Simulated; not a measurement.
A starting guess for Cd:

```
CELL_PARAMETERS angstrom
      2.98000     0.00000     0.00000
     -1.49000     2.58076     0.00000
      0.00000     0.00000     5.62028
ATOMIC_POSITIONS crystal
  Cd 0.33333 0.66667 0.75000
  Cd 0.66667 0.33333 0.25000
```

Question: What pressure does LDA (plane waves, PAW) find here?

Answer: -4.6 GPa.

Question: Cell and atoms are relaxed under the start's symmetry. What changes?

Answer: The volume shrinks by 7.8 % and the energy changes by -26 meV/atom; space group P6_3/mmc. Structure at the end of this first relaxation, on a coarse k-mesh:
```
CELL_PARAMETERS angstrom
      2.91520     0.00000     0.00000
     -1.45760     2.52464     0.00000
      0.00000     0.00000     5.41632
ATOMIC_POSITIONS crystal
  Cd 0.33333 0.66667 0.75000
  Cd 0.66667 0.33333 0.25000
```

The LDA relaxation kept the symmetry of its start.

Potentials: the later of the program's two PAW sets.
